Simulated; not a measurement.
GeBCN:
Space group R3m, hexagonal axes (No. 160); a = b = 2.9424 Å, c = 14.4636 Å, α = β = 90.00°, γ = 120.00°

| atom | site | symmetry | x | y | z |
|---|---|---|---|---|---|
| B | 3a | 3m | 0.0000 | 0.0000 | 0.9974 |
| N | 3a | 3m | 0.0000 | 0.0000 | 0.1117 |
| Ge | 3a | 3m | 0.0000 | 0.0000 | 0.5045 |
| C | 3a | 3m | 0.0000 | 0.0000 | 0.6364 |
(The calculation used a cell of 4 atoms; values per cell refer to that cell.)

Relaxed with DFT-PBE with PAW potentials. Indices refer to the conventional cell of R3m, a = 2.942 Å, b = 2.942 Å, c = 14.464 Å, α = 90.00°, β = 90.00°, γ = 120.00°.

Q: Simulate the powder diffraction pattern (Cu Kα1, λ = 1.54056 Å; lines above 1 %) up to 2θ = 90°.

A: Simulated powder pattern, Cu Kα1, λ = 1.54056 Å (kinematic, ideal powder, no thermal factors, no anomalous dispersion; the 30 strongest lines at most, above 1 %, up to 2θ = 90°):

```csv
2θ (°),d (Å),I/Imax (%),hkl
18.39,4.821,100,(0003)
35.75,2.510,59,(1 0 -1 1)
37.27,2.411,28,(0006)
37.39,2.403,100,(0 1 -1 2)
43.41,2.083,32,(1 0 -1 4)
47.51,1.912,36,(0 1 -1 5)
57.28,1.607,4.9,(0009)
57.36,1.605,21,(1 0 -1 7)
62.99,1.475,25,(0 1 -1 8)
63.14,1.471,27,(1 1 -2 0)
66.38,1.407,21,(1 1 -2 3)
74.73,1.269,7.2,(0 2 -2 1)
75.52,1.258,12,(1 0 -1 10)
75.67,1.256,20,(1 1 -2 6)
75.74,1.255,11,(2 0 -2 2)
79.45,1.205,2.4,(0 0 0 12)
79.73,1.202,5.9,(0 2 -2 4)
82.48,1.168,4.2,(0 1 -1 11)
82.69,1.166,6.7,(2 0 -2 5)
```

The start of the workflow was typed in or built on a structure type; neither database checked (COD, Materials Project) lists it. Whether it is the stable phase at ambient conditions was not checked. Symmetry was held in the PBE relaxation; its stability against distortions is not shown here. Its formation energy is positive at this level, so the cell may be metastable or incomplete.

Potentials: the earlier of the program's two PAW sets.
